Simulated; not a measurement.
MgZn3Se3S and its competing phases

Theory: DFT PBE, scalar-relativistic, plane waves, PAW. All cells share a 420 eV cutoff and Γ-centred k meshes spaced about 0.3 Å⁻¹ or finer (0.25 for metals, 2π included). No spin polarisation.

Formation energies are uncorrected and refer to the elements' standard structures at the same level.

All energies are static (0 K, no zero-point motion). The reference forms of S and Se are held partly by dispersion forces, which this level lacks.

The competitors are the elements and 23 reference phases of this chemical system (from databases or known types, among them Mg15Zn, Mg2SeS, Mg2Zn, Mg2Zn11, Mg3Zn, Mg4Se3S, Mg5Zn, MgS), relaxed at the same level; some compounds that the part of the Crystallography Open Database at hand lists (Mg21Zn25, Mg4Zn7) aren't among them, so the margin is a lower bound.


```yaml
crystal:
  lattice:
    - [4.04921, 0.00000, 0.00000]
    - [-2.02460, 3.50672, 0.00000]
    - [0.00000, 0.00000, 13.23592]
  atoms:
    - { symbol: Mg, position: [0.00000, 0.00000, 0.24052] }
    - { symbol: Zn, position: [0.00000, 0.00000, 0.75240] }
    - { symbol: Zn, position: [0.66667, 0.33333, 0.00427] }
    - { symbol: Zn, position: [0.66667, 0.33333, 0.50171] }
    - { symbol: Se, position: [0.66667, 0.33333, 0.68982] }
    - { symbol: Se, position: [0.00000, 0.00000, 0.94068] }
    - { symbol: Se, position: [0.00000, 0.00000, 0.43798] }
    - { symbol: S, position: [0.66667, 0.33333, 0.18262] }
```

Question: Into what would it decompose?

Answer: Its formation energy is -0.885 eV/atom. The lowest competing mixture at this composition is this:

```
phase      space group             source  share of atoms  ΔE_f (eV/atom)
  MgS  Fm-3m (No. 225)      textbook type          0.2500          -1.444
 ZnSe  F-43m (No. 216)  Materials Project          0.7500          -0.713
```

The mixture lies at -0.896 eV/atom, and the candidate lies at least 11 meV/atom above it. Phonons aren't part of this comparison.
